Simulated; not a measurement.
# ScGaSi with basis.ecutrho_ratio, basis.ecutwfc, hamiltonian.xc changed

All numbers are calculated (PBE, no spin polarisation, no spin-orbit coupling; PAW set soft_2, 420 eV, k-mesh 9×9×8), not measured. These are the settings of the reference run.

Cell:

```
CELL_PARAMETERS angstrom
4.06577 0.00000 0.00000
-2.03288 3.52106 0.00000
0.00000 0.00000 3.69133
ATOMIC_POSITIONS crystal
Sc 0.00000 0.00000 0.00000
Ga 0.33333 0.66667 0.50000
Si 0.66667 0.33333 0.50000
```

The reference run of this cell is solved again as a single point with these keys changed:

| key | reference run | changed run |
| --- | --- | --- |
| basis.ecutrho_ratio | not typed | 4 |
| basis.ecutwfc | 420 | 36.7 Ry |
| hamiltonian.xc | pbe | r2scan |

Does this change matter?



```
            quantity  reference run  changed run
      pressure (GPa)            0.0         -1.7
largest force (eV/Å)           0.00         0.00
gap on the mesh (eV)           0.00         0.00
```

The Hamiltonian isn't the same, so energies aren't compared. It took 8 iterations from the trained starting density.

Timing: of two timed runs behind this (inputs of 3 atoms), the shorter took 1.8 s of wall time and the longer 2 s, on 8 threads of Arm Neoverse V2. For example: PBE cell relaxation, 1.8 s. The hosts were shared, and the program was a development build.
